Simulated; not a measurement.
Ca2IBr: settings compared

Run with:

```bash
dft run input.yaml --threads 1 --pin off --max-ram 2560MiB --backend cpu --events-out ev --progress --plain --runs-dir out
```

The input file (plane waves):

```yaml
crystal:
  lattice:
    - [4.57382, 0.0, 0.0]
    - [0.0, 7.795942, 0.0]
    - [0.0, -2.672387, 7.451763]
  atoms:
    - { symbol: Ca, position: [0.02037, 0.76842, 0.25537] }
    - { symbol: Ca, position: [0.52121, 0.76797, 0.75364] }
    - { symbol: Ca, position: [0.02121, 0.23203, 0.74636] }
    - { symbol: Ca, position: [0.52037, 0.23158, 0.24463] }
    - { symbol: I, position: [0.52013, 0.50073, 0.00034] }
    - { symbol: I, position: [0.02013, 0.49927, 0.49966] }
    - { symbol: Br, position: [0.02162, 0.99945, 0.99954] }
    - { symbol: Br, position: [0.52162, 0.00055, 0.50046] }
  symmetry: { tolerance: 0.0003 }
kpoints:
  mp_grid: { grid: [4, 3, 3], shift: [0, 0, 0] }
magnetization:
  spin_polarized: false
scf:
  occupations: { method: fermi_dirac }
hamiltonian:
  pseudopotentials: { kind: paw }
  xc: pbe
basis:
  ecutwfc: 420
output:
  forces: true
  stress: true
  eigenvalues: true
```

Origin of the cell: a known structure type with other elements, at an estimated volume, so it need not be a known compound.

The smearing width isn't typed, so it takes its default of 0.1 eV.

Output of this run (shortened):

```
SCF iter   1: F=—  HF=-27867.954220 eV  Δρ=1.36e-3  dr2=1.80e-2
SCF iter   2: F=—  HF=-27867.953968 eV  Δρ=9.40e-4  dr2=1.07e-2
SCF iter   3: F=—  HF=-27867.952848 eV  Δρ=3.25e-4  dr2=5.52e-4
SCF iter   4: F=—  HF=-27867.952685 eV  Δρ=1.31e-4  dr2=1.09e-4
SCF iter   5: F=—  HF=-27867.952684 eV  Δρ=3.99e-5  dr2=8.10e-6
SCF iter   6: F=—  HF=-27867.952952 eV  Δρ=1.16e-5  dr2=9.07e-7
SCF iter   7: F=-27867.952952 eV  HF=-27867.952952 eV  Δρ=2.98e-6  dr2=6.96e-8
SCF 1 converged in 7 iterations: F = -27867.952952 eV  dr2 = 6.96e-8
SCF converged after 7 iterations
Free energy (F): -27867.952952 eV
Harris-Foulkes:  -27867.952952 eV  (|F-HF|=1.71e-8)
Internal energy: -27867.694694 eV  (E = F + TS)
E sigma→0 (E₀):  -27867.823823 eV
Entropy (-TS):   -0.258258 eV (-32.282 meV/atom)
Fermi energy:    8.496796 eV
--- Per-component energies (eV) ---
  E_band       = -1408.681849
  E_kinetic    = 1756.043943
  E_local      = -7835.122508  (includes V_loc(G=0)·N_el)
  E_nonlocal   = 214.695992
  E_hartree    = 3359.378751
  E_xc         = -1332.851176
  E_vxc        = -1147.807520  (∫ρ·V_xc dr)
  E_paw        = -17559.852736  (= ΣΔE_a)
  E_vpaw       = -1115.248976  (= ΣTr[D̂ρ^β])
  E_aug_tail   = -0.000079  (compensation charges beyond the density's cutoff)
  E_ewald      = -6469.986883
  E_smearing   = -0.258258  (= −TS)
  Σ components = -27867.952952   (vs F -27867.952952, Δ=0.00e0)
--- Forces (eV/Å), atoms counted from 1 ---
  atom   1  Ca     0.002205     0.151411     0.070364
  atom   2  Ca    -0.002827     0.151752     0.073287
  atom   3  Ca    -0.002827    -0.151752    -0.073287
  atom   4  Ca     0.002205    -0.151411    -0.070364
  atom   5  I      0.004866     0.002553    -0.002003
  atom   6  I      0.004866    -0.002553     0.002003
  atom   7  Br    -0.004241    -0.004881     0.004679
  atom   8  Br    -0.004241     0.004881    -0.004679
  max |Σ_I F_I| component: 5.27e-6 eV/Å
--- Stress (GPa, compression-positive) ---
       -0.998669       0.000000       0.000000
        0.000000      -0.869543      -0.138391
        0.000000      -0.138391      -1.063073
  P = ⅓ Tr σ = -0.9771 GPa (-9.771 kbar)
```

The same input was run again with these changes:

1. `basis.xc_grid` default → 3
2. `scf.convergence.dr2_threshold` default → 1.0e-09
3. `basis.xc_grid` default → 2
4. `crystal.atoms[0].symbol` Ca → ca; `scf.max_iter` default → 60

```tsv
run	end	SCF iterations	P (GPa)	max force component (eV/Å)	moment (μB)	ΔE(σ→0) (meV/atom)
base	converged	7	-0.98	0.152	–	0
1	converged	7	-0.98	0.152	–	0.00
2	converged	10	-0.98	0.152	–	0.00
3	converged	7	-0.98	0.152	–	0.00
4	input refused	0	–	–	–	–
```

Energies are compared only where functional, datasets, charge and starting cell are the same.

Caveats of the base run: no spin-orbit coupling, though heavy elements are present; the k mesh is coarse if the cell is a metal.

The base run took 18 s on 1 thread of Arm Neoverse V2, on a shared host, peak memory 0.48 GiB, from the program's own first density.
